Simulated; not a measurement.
BW (rock salt, space group No. 225) at seven volumes, PBE (plane waves, PAW), scaled uniformly. One row is withheld.

```json
[
 {"V (Å³/atom)": "10.158", "P (GPa)": "?"},
 {"V (Å³/atom)": "10.493", "P (GPa)": "21.40"},
 {"V (Å³/atom)": "10.828", "P (GPa)": "9.87"},
 {"V (Å³/atom)": "11.163", "P (GPa)": "0.00"},
 {"V (Å³/atom)": "11.498", "P (GPa)": "-8.45"},
 {"V (Å³/atom)": "11.833", "P (GPa)": "-15.69"},
 {"V (Å³/atom)": "12.168", "P (GPa)": "-21.89"}
]
```

Problem. Fit the shown pressures and predict the withheld one.

Solution. Third-order Birch–Murnaghan: P = (3/2)B₀(x^(7/2) − x^(5/2))[1 + (3/4)(B′ − 4)(x − 1)] with x = (V₀/V)^(2/3). Least squares on the six rows gives V₀ = 11.163 Å³/atom, B₀ = 303.9 GPa, B′ = 4.17. At V = 10.158, x = 1.0649 and P = 34.92 GPa. The run itself gave 34.87 GPa.

Space group Fm-3m (rock salt). The start of the workflow was typed in or built on a structure type; neither database checked (COD, Materials Project) lists it. COD files the formula under space group No. 141. Its standing as an ambient phase is unchecked. The cell was relaxed with PBE under the symmetry of its start; its stability against distortions is not shown here. No spin polarisation was allowed. The volume moved by -18 % from the start of the relaxation. Scalar-relativistic: spin–orbit coupling is off unless named, which matters more the heavier the elements.

Potentials: the earlier of the program's two PAW sets.
